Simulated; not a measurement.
A run. Input:

Input:
```yaml
crystal:
  lattice:
    - [1.7586691893, -2.7196410777, 0.0]
    - [1.7586691893, 2.7196410777, 0.0]
    - [0.0, 0.0, 6.8180929563]
  atoms:
    - { symbol: H, position: [0.5621526753, 0.4378473247, 0.9747144387] }
    - { symbol: H, position: [0.4378473247, 0.5621526753, 0.0252855613] }
    - { symbol: H, position: [0.4378473247, 0.5621526753, 0.4747144387] }
    - { symbol: H, position: [0.5621526753, 0.4378473247, 0.5252855613] }
kpoints:
  mp_grid: { grid: [9, 9, 4] }
basis: { xc_grid: 2 }
hamiltonian:
  xc: pbesol
  pseudopotentials: { kind: paw }
scf:
  occupations: { method: gaussian, width: 0.01 }
relax:
  f_tol: 0.01
  max_steps: 60
  cell: { stress_tol: 0.015 }
output: { eigenvalues: true }
```

Output (shortened):

```
Pseudopotential: H, paw, valence charge 1
Functional definition: PBEsol
Crystal: 4 atoms, lattice volume = 65.221 Å³
Basis set: ecut = 420 eV, 1271 PW (Γ), exchange–correlation on 48×48×96 points (8 copies of the dense FFT grid, shifted against one another)
Bands: 6, of which v1, the nominal top of the filled ones, is band 2 counted from 1 (1 counted from 0)
Symmetry: 8 space group operations
Space group: Cmcm (ITA 63), of the structure as read, at distance tolerance 4.0e-5 Å
k-points: 75 of 324
SCF 1 converged in 6 iterations: F = -62.460295 eV  dr2 = 8.05e-13
relax step   1: F+E_penalty+E_count = -62.46029532 eV  Δ(F+E_penalty+E_count) = +0.000e0 eV  max|allowed force component| = 2.360e-3 eV/Å  Δτ_max = 0.0000 Å  P = +0.030 GPa  Ω = 65.221 Å³  (6 SCF iters, dr2 threshold 1.00e-7 eV, accepted)
Crystal: 4 atoms, lattice volume = 65.366 Å³
SCF 2 converged in 4 iterations: F = -62.460229 eV  dr2 = 1.36e-11
relax step   2: F+E_penalty+E_count = -62.46022896 eV  Δ(F+E_penalty+E_count) = +6.637e-5 eV  max|allowed force component| = 2.088e-3 eV/Å  Δτ_max = 0.0016 Å  P = +0.027 GPa  Ω = 65.366 Å³  energy of the carried Pulay correction = -1.119e-4 eV  (4 SCF iters, …
Crystal: 4 atoms, lattice volume = 67.347 Å³
Basis set: ecut = 420 eV, 1299 PW (Γ), exchange–correlation on 48×48×96 points (8 copies of the dense FFT grid, shifted against one another)
SCF 3 converged in 6 iterations: F = -62.458897 eV  dr2 = 4.53e-11
relax step   3: F+E_penalty+E_count = -62.45889661 eV  Δ(F+E_penalty+E_count) = +1.332e-3 eV  max|allowed force component| = 5.699e-2 eV/Å  Δτ_max = 0.0248 Å  P = -0.085 GPa  Ω = 67.347 Å³  energy of the carried Pulay correction = -1.618e-3 eV  (6 SCF iters, …
Crystal: 4 atoms, lattice volume = 66.934 Å³
Basis set: ecut = 420 eV, 1287 PW (Γ), exchange–correlation on 48×48×96 points (8 copies of the dense FFT grid, shifted against one another)
SCF 4 converged in 4 iterations: F = -62.459280 eV  dr2 = 7.08e-9
relax step   4: F+E_penalty+E_count = -62.45927955 eV  Δ(F+E_penalty+E_count) = -3.829e-4 eV  max|allowed force component| = 3.860e-2 eV/Å  Δτ_max = 0.0013 Å  P = +0.057 GPa  Ω = 66.934 Å³  energy of the carried Pulay correction = -1.307e-3 eV  (4 SCF iters, …
Crystal: 4 atoms, lattice volume = 67.140 Å³
Basis set: ecut = 420 eV, 1291 PW (Γ), exchange–correlation on 48×48×96 points (8 copies of the dense FFT grid, shifted against one another)
SCF 5 converged in 3 iterations: F = -62.459190 eV  dr2 = 5.63e-8
relax step   5: F+E_penalty+E_count = -62.45918977 eV  Δ(F+E_penalty+E_count) = +8.978e-5 eV  max|allowed force component| = 3.942e-4 eV/Å  Δτ_max = 0.0017 Å  P = -0.002 GPa  Ω = 67.140 Å³  energy of the carried Pulay correction = -1.462e-3 eV  (3 SCF iters, …
Crystal: 4 atoms, lattice volume = 67.140 Å³
SCF 6 converged in 6 iterations: F = -62.460772 eV  dr2 = 3.17e-13
relax step   6: F+E_penalty+E_count = -62.46077152 eV  Δ(F+E_penalty+E_count) = -1.582e-3 eV  max|allowed force component| = 7.304e-4 eV/Å  Δτ_max = 0.0000 Å  P = +0.017 GPa  Ω = 67.140 Å³  stress off target by 2.21e-2 GPa  SCF on the basis re-selected at …
Crystal: 4 atoms, lattice volume = 67.646 Å³
Basis set: ecut = 420 eV, 1315 PW (Γ), exchange–correlation on 48×48×96 points (8 copies of the dense FFT grid, shifted against one another)
SCF 7 converged in 5 iterations: F = -62.460440 eV  dr2 = 3.61e-10
relax step   7: F+E_penalty+E_count = -62.46043982 eV  Δ(F+E_penalty+E_count) = +3.317e-4 eV  max|allowed force component| = 7.290e-3 eV/Å  Δτ_max = 0.0053 Å  P = +0.002 GPa  Ω = 67.646 Å³  energy of the carried Pulay correction = -3.818e-4 eV  (5 SCF iters, …
Crystal: 4 atoms, lattice volume = 68.377 Å³
Basis set: ecut = 420 eV, 1335 PW (Γ), exchange–correlation on 48×48×96 points (8 copies of the dense FFT grid, shifted against one another)
SCF 8 converged in 6 iterations: F = -62.459920 eV  dr2 = 2.15e-12
relax step   8: F+E_penalty+E_count = -62.45992009 eV  Δ(F+E_penalty+E_count) = +5.197e-4 eV  max|allowed force component| = 6.290e-3 eV/Å  Δτ_max = 0.0039 Å  P = -0.004 GPa  Ω = 68.377 Å³  energy of the carried Pulay correction = -9.407e-4 eV  (6 SCF iters, …
Crystal: 4 atoms, lattice volume = 68.790 Å³
Basis set: ecut = 420 eV, 1353 PW (Γ), exchange–correlation on 48×48×96 points (8 copies of the dense FFT grid, shifted against one another)
SCF 9 converged in 5 iterations: F = -62.459616 eV  dr2 = 9.97e-12
relax step   9: F+E_penalty+E_count = -62.45961598 eV  Δ(F+E_penalty+E_count) = +3.041e-4 eV  max|allowed force component| = 2.636e-3 eV/Å  Δτ_max = 0.0014 Å  P = +0.005 GPa  Ω = 68.790 Å³  energy of the carried Pulay correction = -1.261e-3 eV  (5 SCF iters, …
Crystal: 4 atoms, lattice volume = 68.979 Å³
SCF 10 converged in 5 iterations: F = -62.459475 eV  dr2 = 4.46e-13
relax step  10: F+E_penalty+E_count = -62.45947514 eV  Δ(F+E_penalty+E_count) = +1.408e-4 eV  max|allowed force component| = 3.989e-3 eV/Å  Δτ_max = 0.0023 Å  P = +0.005 GPa  Ω = 68.979 Å³  energy of the carried Pulay correction = -1.408e-3 eV  (5 SCF iters, accepted)
Crystal: 4 atoms, lattice volume = 69.096 Å³
Basis set: ecut = 420 eV, 1357 PW (Γ), exchange–correlation on 48×48×96 points (8 copies of the dense FFT grid, shifted against one another)
SCF 11 converged in 5 iterations: F = -62.459388 eV  dr2 = 6.07e-13
relax step  11: F+E_penalty+E_count = -62.45938846 eV  Δ(F+E_penalty+E_count) = +8.668e-5 eV  max|allowed force component| = 5.279e-4 eV/Å  Δτ_max = 0.0043 Å  P = -0.001 GPa  Ω = 69.096 Å³  energy of the carried Pulay correction = -1.500e-3 eV  (5 SCF iters, accepted)
Crystal: 4 atoms, lattice volume = 69.096 Å³
SCF 12 converged in 5 iterations: F = -62.460928 eV  dr2 = 2.77e-12
relax step  12: F+E_penalty+E_count = -62.46092850 eV  Δ(F+E_penalty+E_count) = -1.540e-3 eV  max|allowed force component| = 2.183e-4 eV/Å  Δτ_max = 0.0000 Å  P = +0.009 GPa  Ω = 69.096 Å³  stress off target by 1.20e-2 GPa  SCF on the basis re-selected at …
SCF converged after 5 iterations
Stability not checked: this state was not tested for a lower state beside it, because too few of the mixer's solves of this state at the end of the SCF gave a …
Free energy (F): -62.460928 eV
Harris-Foulkes:  -62.460928 eV  (|F-HF|=1.12e-10)
Internal energy: -62.460928 eV  (E = F + TS)
E sigma→0 (E₀):  -62.460928 eV
Fermi energy:    -4.180178 eV
--- Per-component energies (eV) ---
  E_band       = -36.397181
  E_kinetic    = 52.573486
  E_local      = -99.529189  (includes V_loc(G=0)·N_el)
  E_nonlocal   = 6.521546
  E_hartree    = 25.299147
  E_xc         = -33.904934
  E_vxc        = -43.915763  (∫ρ·V_xc dr)
  E_paw        = -2.091676  (= ΣΔE_a)
  E_vpaw       = -2.640539  (= ΣTr[D̂ρ^β])
  E_aug_tail   = -0.005006  (compensation charges beyond the density's cutoff)
  E_ewald      = -11.324303
  E_smearing   =  0.000000  (= −TS)
  E_closure    = 0.000000  (closes the sum)
  Σ components = -62.460928   (vs F -62.460928, Δ=0.00e0)
--- Forces (eV/Å), atoms counted from 1 ---
  atom   1  H      0.00000000    -0.00021828     0.00002140
  atom   2  H      0.00000000     0.00021828    -0.00002140
  atom   3  H      0.00000000     0.00021828     0.00002140
  atom   4  H      0.00000000    -0.00021828    -0.00002140
  max |Σ_I F_I| component: 2.17e-19 eV/Å
--- Stress (GPa, compression-positive) ---
        0.011848       0.000000       0.000000
        0.000000       0.001808       0.000000
        0.000000       0.000000       0.011961
  P = ⅓ Tr σ = 0.0085 GPa (0.085 kbar)
--- Band table (eV; the first three rows and the last of 75) ---
  k-point 0: bands = ["-9.9626", "-9.5041", "0.1552", "2.9445", "6.1747", "6.9968"]
  k-point 1: bands = ["-9.9013", "-9.5779", "0.4872", "2.4198", "6.2527", "6.8180"]
  k-point 2: bands = ["-9.7456", "-9.7456", "1.3658", "1.3658", "6.4942", "6.4942"]
  k-point 74: bands = ["-8.6997", "-8.6997", "1.0687", "1.0687", "5.3146", "5.3146"]
--- Relaxed structure (10 steps of the walk, 10 accepted, 2 SCFs on fresh bases) ---
  F+E_penalty+E_count = -62.46092850 eV   max|allowed force component| = 2.183e-4 eV/Å   (the final SCF, on the basis selected at the relaxed cell)
  cell:  # Å, volume = 69.0962 Å³
    - [1.8016427553192602, -2.746319859034919, 0.0]
    - [1.8016427553192602, 2.746319859034919, 0.0]
    - [0.0, 0.0, 6.982389421907722]
  atoms:
    - { symbol: H, position: [0.558799881141922, 0.4412001188580779, 0.9714656797501368] }
    - { symbol: H, position: [0.4412001188580779, 0.558799881141922, 0.02853432024986294] }
    - { symbol: H, position: [0.4412001188580779, 0.558799881141922, 0.471465679750137] }
    - { symbol: H, position: [0.558799881141922, 0.4412001188580779, 0.5285343202498628] }
```

Cost: around 21 core-seconds (rough) on shared cores.

The workflow started from a Materials Project entry (that database holds measured and hypothetical structures alike); the Crystallography Open Database copy checked does not list it. It is not the usual solid phase (space group No. 194). Symmetry was held in the PBEsol relaxation; its stability against distortions is not shown here. The substance is a gas or liquid at ambient conditions. A crystal of weakly bound units computed without a dispersion correction: the cell and the soft elastic constants depend strongly on that.

Potentials: the later of the program's two PAW sets.

The program is a plane-wave DFT code.
